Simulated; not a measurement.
A run. Input:

Input:
```yaml
crystal:
  lattice:
    - [3.1612650933, 0.0, 0.0]
    - [-1.5806325466, 2.7377358789, 0.0]
    - [0.0, 0.0, 6.9617583235]
  atoms:
    - { symbol: Nb, position: [0.3333333333, 0.6666666667, 0.727506433] }
    - { symbol: Nb, position: [0.3333333333, 0.6666666667, 0.272493567] }
    - { symbol: Si, position: [0.0, 0.0, 0.0] }
    - { symbol: B, position: [0.0, 0.0, 0.5] }
    - { symbol: B, position: [0.6666666667, 0.3333333333, 0.5] }
kpoints:
  mp_grid: { grid: [15, 15, 6] }
hamiltonian:
  xc: r2scan
  pseudopotentials: { paw: { folder: ./paw }, kind: paw }
scf:
  occupations: { method: gaussian, width: 0.05 }
relax:
  f_tol: 0.002
  max_steps: 60
  cell: { stress_tol: 0.015 }
output: { eigenvalues: true }
```

Output (shortened):

```
Pseudopotential: Nb, paw, valence charge 13
Pseudopotential: Si, paw, valence charge 4
Pseudopotential: B, paw, valence charge 3
Functional definition: r2SCAN
Crystal: 5 atoms, lattice volume = 60.252 Å³
Basis set: ecut = 500 eV, 1525 PW (Γ), exchange–correlation on 96×96×216 points (64 copies of the dense FFT grid, shifted against one another)
Bands: 23, of which v1, the nominal top of the filled ones, is band 18 counted from 1 (17 counted from 0)
Symmetry: 12 space group operations
Space group: P-6m2 (ITA 187), of the structure as read, at distance tolerance 3.9e-5 Å
k-points: 108 of 1350 (time reversal used)
SCF iter   1: F=—  HF=-10085.563038 eV  |F-HF|=—  |Δ(HF+E_count)|=         —  Δρ=9.65e-2  dr2=1.11e1  dr2_τ=7.03e-1  ethr=3.10e-3  ⟨swp⟩=6.0  Hψ=12537  notcnv=0
preconditioner: auto → Kerker (q_TF=auto, 2.504 Å⁻¹)
SCF iter   2: F=—  HF=-10083.317827 eV  |F-HF|=—  |Δ(HF+E_count)|=    2.25e0  Δρ=4.38e-2  dr2=2.14e0  dr2_τ=1.38e-1  ethr=3.10e-3  ⟨swp⟩=3.0  Hψ=5899  notcnv=0  defer=83
SCF iter   3: F=—  HF=-10082.909938 eV  |F-HF|=—  |Δ(HF+E_count)|=   4.08e-1  Δρ=1.07e-2  dr2=9.09e-2  dr2_τ=3.42e-3  ethr=3.10e-3  ⟨swp⟩=3.1  Hψ=5231  notcnv=0  defer=81
SCF iter   4: F=—  HF=-10082.921452 eV  |F-HF|=—  |Δ(HF+E_count)|=   1.15e-2  Δρ=2.90e-3  dr2=5.99e-3  dr2_τ=3.25e-4  ethr=2.53e-4  ⟨swp⟩=2.4  Hψ=3910  notcnv=0  defer=84
SCF iter   5: F=—  HF=-10082.921680 eV  |F-HF|=—  |Δ(HF+E_count)|=   2.28e-4  Δρ=5.14e-4  dr2=2.44e-4  dr2_τ=1.86e-5  ethr=1.66e-5  ⟨swp⟩=2.0  Hψ=4301  notcnv=0  defer=84
SCF iter   6: F=—  HF=-10082.921737 eV  |F-HF|=—  |Δ(HF+E_count)|=   5.73e-5  Δρ=1.35e-4  dr2=1.28e-5  dr2_τ=2.06e-7  ethr=6.77e-7  ⟨swp⟩=2.0  Hψ=3431  notcnv=0  defer=84
SCF iter   7: F=—  HF=-10082.921754 eV  |F-HF|=—  |Δ(HF+E_count)|=   1.71e-5  Δρ=3.37e-5  dr2=9.94e-7  dr2_τ=3.59e-8  ethr=3.55e-8  ⟨swp⟩=2.5  Hψ=3989  notcnv=0  defer=84
SCF iter   8: F=-10082.921755 eV  HF=-10082.921755 eV  |F-HF|=4.92e-9  |Δ(HF+E_count)|=   6.98e-7  Δρ=5.99e-6  dr2=3.42e-8  dr2_τ=1.91e-9  ethr=2.78e-10  ⟨swp⟩=10.7  Hψ=13486  notcnv=0
SCF 1 converged in 8 iterations: F = -10082.921755 eV  dr2 = 3.42e-8
relax step   1: F+E_penalty+E_count = -10082.92175516 eV  Δ(F+E_penalty+E_count) = +0.000e0 eV  max|allowed force component| = 2.242e-2 eV/Å  Δτ_max = 0.0000 Å  P = +0.024 GPa  Ω = 60.252 Å³  (8 SCF iters, dr2 threshold 1.00e-7 eV, accepted)
Crystal: 5 atoms, lattice volume = 60.282 Å³
iter 1 solved again at ethr=9.54e-7 eV; its pass at ethr=3.10e-3 eV (dr2=3.43e-4 eV) is discarded
SCF iter   1: F=—  HF=-10082.921556 eV  |F-HF|=—  |Δ(HF+E_count)|=         —  Δρ=3.63e-4  dr2=3.44e-4  dr2_τ=5.00e-4  ethr=9.54e-7  ⟨swp⟩=2.0  Hψ=13250  notcnv=0
preconditioner: auto → Kerker (q_TF=auto, 2.504 Å⁻¹)
SCF iter   2: F=—  HF=-10082.921891 eV  |F-HF|=—  |Δ(HF+E_count)|=   3.35e-4  Δρ=2.24e-4  dr2=1.30e-4  dr2_τ=6.65e-7  ethr=9.54e-7  ⟨swp⟩=2.0  Hψ=4074  notcnv=0
SCF iter   3: F=—  HF=-10082.921874 eV  |F-HF|=—  |Δ(HF+E_count)|=   1.70e-5  Δρ=4.06e-5  dr2=1.05e-6  dr2_τ=5.61e-7  ethr=3.61e-7  ⟨swp⟩=2.0  Hψ=3166  notcnv=0
SCF iter   4: F=—  HF=-10082.921874 eV  |F-HF|=—  |Δ(HF+E_count)|=   1.26e-7  Δρ=2.00e-5  dr2=2.91e-7  dr2_τ=6.89e-9  ethr=4.76e-10  ⟨swp⟩=6.8  Hψ=11539  notcnv=0
SCF iter   5: F=-10082.921874 eV  HF=-10082.921874 eV  |F-HF|=3.66e-9  |Δ(HF+E_count)|=   2.34e-8  Δρ=4.83e-6  dr2=1.46e-8  dr2_τ=1.21e-9  ethr=4.76e-10  ⟨swp⟩=4.0  Hψ=7812  notcnv=0
SCF 2 converged in 5 iterations: F = -10082.921874 eV  dr2 = 1.46e-8
relax step   2: F+E_penalty+E_count = -10082.92187401 eV  Δ(F+E_penalty+E_count) = -1.188e-4 eV  max|allowed force component| = 1.066e-2 eV/Å  Δτ_max = 0.0018 Å  P = -0.089 GPa  Ω = 60.282 Å³  energy of the carried Pulay correction = -1.093e-5 eV  (5 SCF …
Crystal: 5 atoms, lattice volume = 60.246 Å³
iter 1 solved again at ethr=4.97e-7 eV; its pass at ethr=3.10e-3 eV (dr2=1.79e-4 eV) is discarded
SCF iter   1: F=—  HF=-10082.921791 eV  |F-HF|=—  |Δ(HF+E_count)|=         —  Δρ=1.95e-4  dr2=1.71e-4  dr2_τ=1.89e-4  ethr=4.97e-7  ⟨swp⟩=1.2  Hψ=11404  notcnv=0
preconditioner: auto → Kerker (q_TF=auto, 2.504 Å⁻¹)
SCF iter   2: F=—  HF=-10082.921895 eV  |F-HF|=—  |Δ(HF+E_count)|=   1.04e-4  Δρ=1.30e-4  dr2=6.72e-5  dr2_τ=9.91e-8  ethr=4.75e-7  ⟨swp⟩=2.4  Hψ=3910  notcnv=0
SCF iter   3: F=—  HF=-10082.921886 eV  |F-HF|=—  |Δ(HF+E_count)|=   9.20e-6  Δρ=4.41e-5  dr2=1.34e-6  dr2_τ=2.97e-7  ethr=1.87e-7  ⟨swp⟩=2.0  Hψ=3253  notcnv=0
SCF iter   4: F=—  HF=-10082.921887 eV  |F-HF|=—  |Δ(HF+E_count)|=   1.58e-6  Δρ=2.15e-5  dr2=3.05e-7  dr2_τ=7.72e-9  ethr=3.72e-9  ⟨swp⟩=2.1  Hψ=3461  notcnv=0
SCF iter   5: F=-10082.921887 eV  HF=-10082.921887 eV  |F-HF|=8.62e-10  |Δ(HF+E_count)|=   3.44e-8  Δρ=4.13e-6  dr2=1.47e-8  dr2_τ=1.77e-9  ethr=1.12e-10  ⟨swp⟩=3.6  Hψ=10928  notcnv=0
SCF 3 converged in 5 iterations: F = -10082.921887 eV  dr2 = 1.47e-8
relax step   3: F+E_penalty+E_count = -10082.92188748 eV  Δ(F+E_penalty+E_count) = -1.348e-5 eV  max|allowed force component| = 1.163e-2 eV/Å  Δτ_max = 0.0011 Å  P = +0.078 GPa  Ω = 60.246 Å³  energy of the carried Pulay correction = +2.318e-6 eV  (5 SCF …
Crystal: 5 atoms, lattice volume = 60.262 Å³
iter 1 solved again at ethr=1.35e-7 eV; its pass at ethr=3.10e-3 eV (dr2=4.87e-5 eV) is discarded
SCF iter   1: F=—  HF=-10082.921864 eV  |F-HF|=—  |Δ(HF+E_count)|=         —  Δρ=1.04e-4  dr2=4.65e-5  dr2_τ=5.48e-5  ethr=1.35e-7  ⟨swp⟩=1.1  Hψ=11399  notcnv=0
preconditioner: auto → Kerker (q_TF=auto, 2.504 Å⁻¹)
SCF iter   2: F=—  HF=-10082.921894 eV  |F-HF|=—  |Δ(HF+E_count)|=   2.98e-5  Δρ=6.89e-5  dr2=1.83e-5  dr2_τ=2.91e-8  ethr=1.29e-7  ⟨swp⟩=2.4  Hψ=3971  notcnv=0
SCF iter   3: F=—  HF=-10082.921893 eV  |F-HF|=—  |Δ(HF+E_count)|=   1.23e-6  Δρ=2.21e-5  dr2=3.22e-7  dr2_τ=7.94e-8  ethr=5.07e-8  ⟨swp⟩=2.0  Hψ=3200  notcnv=0
SCF iter   4: F=—  HF=-10082.921893 eV  |F-HF|=—  |Δ(HF+E_count)|=   7.08e-9  Δρ=1.06e-5  dr2=7.06e-8  dr2_τ=1.94e-9  ethr=9.07e-11  ⟨swp⟩=5.8  Hψ=10550  notcnv=0
SCF iter   5: F=-10082.921893 eV  HF=-10082.921893 eV  |F-HF|=8.37e-11  |Δ(HF+E_count)|=   6.65e-9  Δρ=1.96e-6  dr2=3.52e-9  dr2_τ=5.48e-10  ethr=9.07e-11  ⟨swp⟩=4.2  Hψ=8254  notcnv=0
SCF 4 converged in 5 iterations: F = -10082.921893 eV  dr2 = 3.52e-9
relax step   4: F+E_penalty+E_count = -10082.92189283 eV  Δ(F+E_penalty+E_count) = -5.347e-6 eV  max|allowed force component| = 1.233e-4 eV/Å  Δτ_max = 0.0006 Å  P = +0.001 GPa  Ω = 60.262 Å³  energy of the carried Pulay correction = -3.556e-6 eV  (5 SCF …
Crystal: 5 atoms, lattice volume = 60.262 Å³
iter 1 solved again at ethr=1.37e-8 eV; its pass at ethr=3.10e-3 eV (dr2=4.94e-6 eV) is discarded
SCF iter   1: F=—  HF=-10082.921899 eV  |F-HF|=—  |Δ(HF+E_count)|=         —  Δρ=4.06e-6  dr2=4.59e-9  dr2_τ=9.31e-9  ethr=1.37e-8  ⟨swp⟩=3.9  Hψ=20275  notcnv=0
preconditioner: auto → Kerker (q_TF=auto, 2.504 Å⁻¹)
SCF iter   2: F=—  HF=-10082.921900 eV  |F-HF|=—  |Δ(HF+E_count)|=   1.24e-6  Δρ=2.29e-6  dr2=1.92e-9  dr2_τ=3.48e-10  ethr=1.28e-11  ⟨swp⟩=2.7  Hψ=4030  notcnv=0
SCF iter   3: F=—  HF=-10082.921900 eV  |F-HF|=—  |Δ(HF+E_count)|=   1.29e-9  Δρ=4.11e-7  dr2=1.77e-10  dr2_τ=1.86e-11  ethr=5.33e-12  ⟨swp⟩=2.2  Hψ=3803  notcnv=0
SCF iter   4: F=—  HF=-10082.921900 eV  |F-HF|=—  |Δ(HF+E_count)|=  6.73e-11  Δρ=1.58e-7  dr2=1.47e-11  dr2_τ=1.93e-12  ethr=1.00e-12  ⟨swp⟩=2.1  Hψ=3316  notcnv=0
SCF iter   5: F=-10082.921900 eV  HF=-10082.921900 eV  |F-HF|=3.64e-12  |Δ(HF+E_count)|=  1.09e-11  Δρ=3.05e-8  dr2=8.19e-13  dr2_τ=1.91e-13  ethr=1.00e-12  ⟨swp⟩=6.1  Hψ=11494  notcnv=0
SCF 5 converged in 5 iterations: F = -10082.921900 eV  dr2 = 8.19e-13
relax step   5: F+E_penalty+E_count = -10082.92189991 eV  Δ(F+E_penalty+E_count) = -7.074e-6 eV  max|allowed force component| = 1.461e-4 eV/Å  Δτ_max = 0.0000 Å  P = +0.001 GPa  Ω = 60.262 Å³  stress off target by 2.66e-3 GPa  SCF on the basis re-selected at …
basis re-selected at this cell: Δ(F+E_penalty+E_count) = -7.074e-6 eV, ΔP =  0.000 GPa vs the last step
the relaxation is at rest under the 12 symmetry operations that the run kept from its start: a minimum is not shown …
SCF converged after 5 iterations
Stability not checked: this state was not tested for a lower state beside it, because too few of the mixer's solves of this state at the end of the SCF gave a …
Free energy (F): -10082.921900 eV
Harris-Foulkes:  -10082.921900 eV  (|F-HF|=3.64e-12)
Internal energy: -10082.919198 eV  (E = F + TS)
E sigma→0 (E₀):  -10082.920549 eV
Entropy (-TS):   -0.002702 eV (-0.540 meV/atom)
Fermi energy:    16.006973 eV
--- Per-component energies (eV) ---
  E_band       = -135.759458
  E_kinetic    = 888.244758
  E_local      = -1667.687010  (includes V_loc(G=0)·N_el)
  E_nonlocal   = 224.152807
  E_hartree    = 607.215737
  E_xc         = -438.944757
  E_vxc        = -583.352374  (∫ρ·V_xc dr)
  E_paw        = -6875.993105  (= ΣΔE_a)
  E_vpaw       = -245.600526  (= ΣTr[D̂ρ^β])
  E_aug_tail   = 0.000065  (compensation charges beyond the density's cutoff)
  E_vtau       = 34.051328  (kinetic-family band-sum trace: ∫τ·v_τ [+ j·A + Jᵃ·Aᵃ] dr)
  E_ewald      = -2819.409514
  E_core_change = -0.498178  (= ΣΔE_core)
  E_smearing   = -0.002702  (= −TS)
  E_closure    = 0.000000  (closes the sum)
  Σ components = -10082.921900   (vs F -10082.921900, Δ=0.00e0)
  [band-id]    e_kinetic+e_local+e_nonlocal+2·e_hartree+e_vxc+e_vpaw+e_augmentation_tail+e_vtau = -135.759479   (vs E_band -135.759458, Δ=-2.14e-5)
--- Forces (eV/Å), atoms counted from 1 ---
  atom   1  Nb     0.00000000     0.00000000    -0.00014613
  atom   2  Nb     0.00000000     0.00000000     0.00014613
  atom   3  Si     0.00000000     0.00000000     0.00000000
  atom   4  B      0.00000000     0.00000000     0.00000000
  atom   5  B      0.00000000     0.00000000     0.00000000
  max |Σ_I F_I| component: 2.16e-16 eV/Å
--- Stress (GPa, compression-positive) ---
        0.002661       0.000000       0.000000
        0.000000       0.002661       0.000000
        0.000000       0.000000      -0.001034
  P = ⅓ Tr σ = 0.0014 GPa (0.014 kbar)
--- Band table (eV; the first three rows and the last of 108) ---
  k-point 0: bands = ["-40.7476", "-40.7241", "-16.4795", "-16.1463", "-15.8134", "-15.8134", "-15.7845", "-15.7845", "2.4951", "5.9764", "8.5100", "12.6115", "12.6115", "12.6896", "14.7226", "15.2505", "15.2505", "15.7392", "15.7392", "17.7197", "18.0602", "18.0602", "18.1739"]
  k-point 1: bands = ["-40.7471", "-40.7246", "-16.4685", "-16.1581", "-15.8128", "-15.8128", "-15.7851", "-15.7851", "2.5473", "5.7581", "8.8270", "12.4520", "12.6204", "12.6204", "14.8554", "15.3050", "15.3050", "15.6769", "15.6769", "17.5170", "17.8500", "17.8500", "18.3156"]
  k-point 2: bands = ["-40.7460", "-40.7257", "-16.4436", "-16.1845", "-15.8114", "-15.8114", "-15.7864", "-15.7864", "2.6627", "5.3833", "9.4810", "11.9085", "12.6385", "12.6385", "15.1419", "15.4233", "15.4233", "15.5716", "15.5716", "17.0897", "17.4944", "17.4944", "18.5462"]
  k-point 107: bands = ["-40.6589", "-40.6406", "-16.2728", "-16.2670", "-16.2605", "-16.2349", "-16.2207", "-16.0623", "6.3494", "6.3506", "9.0626", "9.1005", "11.6164", "12.4252", "12.5745", "12.6213", "12.6776", "14.7274", "17.9231", "19.2395", "19.2747", …
--- Relaxed structure (4 steps of the walk, 4 accepted, 1 SCFs on fresh bases) ---
  F+E_penalty+E_count = -10082.92189991 eV   max|allowed force component| = 1.461e-4 eV/Å   (the final SCF, on the basis selected at the relaxed cell)
  cell:  # Å, volume = 60.2616 Å³
    - [3.1592959359460417, -2.8849466414568604e-11, 0.0]
    - [-1.5796479679480364, 2.7360305386166317, 0.0]
    - [0.0, 0.0, 6.971554554664337]
  atoms:
    - { symbol: Nb, position: [0.3333333333333333, 0.6666666666666666, 0.7271795932420569] }
    - { symbol: Nb, position: [0.3333333333333333, 0.6666666666666666, 0.27282040675794295] }
    - { symbol: Si, position: [-1.480297366145334e-17, -2.3684757860264052e-17, 0.0] }
    - { symbol: B, position: [-1.480297366145334e-17, -2.3684757860264052e-17, 0.49999999999999994] }
    - { symbol: B, position: [0.6666666666666666, 0.3333333333333333, 0.49999999999999994] }
```

Cost: very roughly 100 core-seconds on shared cores.

The start of the workflow was typed in or built on a structure type; neither database checked (COD, Materials Project) lists it. Its standing as an ambient phase is unchecked. The cell was relaxed with r²SCAN under the symmetry of its start; its stability against distortions is not shown here. No spin polarisation was allowed. Scalar-relativistic: spin–orbit coupling is off unless named, which matters more the heavier the elements.

Potentials: the earlier of the program's two PAW sets. The files were generated under PBE; for other functionals the program regenerates the frozen cores, and for LDA and PBEsol the local potential too.

The program is a plane-wave DFT code.
